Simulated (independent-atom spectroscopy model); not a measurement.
Computed as the mass-weighted sum of elemental attenuation coefficients from the Elam tables.

Q: What fraction of a narrow beam of 202 keV photons passes 1.4 mm of ThB₂Ru₂ (density 10.166 g/cm³)?

A: The formula mass is 455.8 g/mol (xraylib weights).

| element | atoms | mass fraction | μ/ρ (cm²/g) | product |
| --- | --- | --- | --- | --- |
| Th | 1 | 0.5090 | 1.205 | 0.6135 |
| B | 2 | 0.0474 | 0.1133 | 0.005373 |
| Ru | 2 | 0.4435 | 0.2573 | 0.1141 |

The sum is μ/ρ = 0.7330 cm²/g, so μ = 7.451 cm⁻¹ and the transmission is exp(−μt) = 0.352.
